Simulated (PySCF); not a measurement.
A molecule has these computed properties:

```
Property                                                                                               Value
------------------------------------------------------------------------------------------------  ----------
mean static polarisability (PBE0/def2-TZVPD, PySCF; gas phase, geometry PBE0-D3(BJ)/def2-TZVPD)   35.0 bohr³
dipole moment (PBE0/def2-TZVPD, PySCF; gas phase, geometry PBE0-D3(BJ)/def2-TZVPD)                    0.00 D
dipole moment (ωB97X/def2-TZVPD, PySCF; gas phase, geometry PBE0-D3(BJ)/def2-TZVPD)                   0.00 D
highest occupied level (ωB97X/def2-TZVPD, PySCF; gas phase, geometry PBE0-D3(BJ)/def2-TZVPD)        -9.63 eV
orbital gap (ωB97X/def2-TZVPD, PySCF; gas phase, geometry PBE0-D3(BJ)/def2-TZVPD)                   10.40 eV
highest occupied level (PBE0/def2-TZVPD, PySCF; gas phase, geometry PBE0-D3(BJ)/def2-TZVPD)         -7.21 eV
orbital gap (PBE0/def2-TZVPD, PySCF; gas phase, geometry PBE0-D3(BJ)/def2-TZVPD)                     6.55 eV
mean static polarisability (ωB97X/def2-TZVPD, PySCF; gas phase, geometry PBE0-D3(BJ)/def2-TZVPD)  34.7 bohr³
```

### Question
Which substance is it?
A) FMg (SMILES [F][Mg], multiplicity 2)
B) H2Mg (SMILES [MgH2])
C) H3MgN (SMILES [NH2][MgH])
D) ClFMg (SMILES [F][Mg][Cl])

### Answer
B, H2Mg (SMILES [MgH2]). The others differ: H3MgN (SMILES [NH2][MgH]) has orbital gap 5.71 eV (PBE0/def2-TZVPD, PySCF; gas phase, geometry B3LYP-D3(BJ)/def2-TZVP) and highest occupied level -6.31 eV (PBE0/def2-TZVPD, PySCF; gas phase, geometry B3LYP-D3(BJ)/def2-TZVP); FMg (SMILES [F][Mg], multiplicity 2) has dipole moment 3.26 D (PBE0/def2-TZVPD, PySCF) and mean static polarisability 51.9 bohr³ (PBE0/def2-TZVPD, PySCF); ClFMg (SMILES [F][Mg][Cl]) has dipole moment 0.06 D (PBE0/def2-TZVPD, PySCF; gas phase, geometry B3LYP-D3(BJ)/def2-TZVP) and highest occupied level -9.05 eV (PBE0/def2-TZVPD, PySCF; gas phase, geometry B3LYP-D3(BJ)/def2-TZVP).
